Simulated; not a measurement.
BaClF in space group P4/nmm (No. 129; Cl on 2c, F on 2a, Ba on 2c) at seven volumes, plane-wave PAW PBE, shape and atoms relaxed at each. One row is withheld.

| V (Å³/atom) | P (GPa) | gap on the k-mesh (eV) |
|---|---|---|
| 21.823 | 4.85 | 5.30 |
| 22.542 | 2.94 | 5.36 |
| 23.262 | 1.34 | 5.41 |
| 23.981 | 0.00 | 5.44 |
| 24.700 | -1.12 | 5.47 |
| 25.420 | ? | ? |
| 26.139 | -2.79 | 5.48 |

Problem. Fit the shown pressures and predict the withheld one.

Solution. P = (3/2)B₀(x^(7/2) − x^(5/2))[1 + (3/4)(B′ − 4)(x − 1)] with x = (V₀/V)^(2/3). Least squares on the six rows gives V₀ = 23.982 Å³/atom, B₀ = 40.4 GPa, B′ = 5.11. At V = 25.420, x = 0.9619 and P = -2.03 GPa. The run itself gave -2.05 GPa.

Problem. Do the same for the gap.

Solution. A parabola in y = ln(V/V₀) gives E_g = 5.44 + (1.0)y + (-6)y² eV; at y = 0.0582 that is 5.48 eV. The run gave 5.48 eV.

The workflow started from an entry of the Crystallography Open Database (COD). Whether it is the stable phase at ambient conditions was not checked. The cell was relaxed with PBE under the symmetry of its start; whether a distortion lowers the energy is not shown. Spin–orbit coupling is left out wherever it is not named.

Potentials: the later of the program's two PAW sets.
